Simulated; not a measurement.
# How far is this Be3Cd2S from the hull?

All numbers below come from DFT PBE, scalar-relativistic, plane waves, PAW. Settings: cutoff 420 eV, Γ-centred meshes spaced at most about 0.3 Å⁻¹, and about 0.25 Å⁻¹ or finer for metals (2π included), Gaussian smearing. No spin polarisation.

Formation energies are uncorrected and refer to the elements' standard structures at the same level.

These are static total energies at zero pressure. The reference form of S is held partly by dispersion forces, which this level lacks.

The competitors are the elements and 4 reference phases of this chemical system (from databases or known types: BeS, Cd2S, CdS, CdS2), relaxed at the same level; other known phases may be missing.

The candidate was reached from: random cell.

```
Be Cd S
1.0
     4.82009    0.00000    0.00000
    -2.41004    4.17432    0.00000
     0.00000    0.00000    4.56451
Be Cd S
3 2 1
Direct
  0.50000 0.00000 0.00000
  0.00000 0.50000 0.00000
  0.50000 0.50000 0.00000
  0.33333 0.66667 0.50000
  0.66667 0.33333 0.50000
  0.00000 0.00000 0.00000
```

The lowest competing mixture at this composition:

| phase | space group | source | share of atoms | ΔE_f (eV/atom) |
| --- | --- | --- | --- | --- |
| Be | - | element | 0.3333 | 0.000 |
| Cd | - | element | 0.3333 | -0.0060 |
| BeS | F-43m (No. 216) | COD | 0.3333 | -1.070 |

The lowest database cell of Cd (-0.0060) lies slightly below the reference, hence the non-zero entry.

**Question.** What are the hull's energy here, the candidate's formation energy and its margin?

**Answer.** The hull lies at -0.359 eV/atom, the weighted sum of the last column. The candidate has 0.250 eV/atom, which is 0.61 eV/atom above it. The candidate matches no cell in the subsets of the Crystallography Open Database and the Materials Project at hand. The margin is far too high for a likely synthesis.
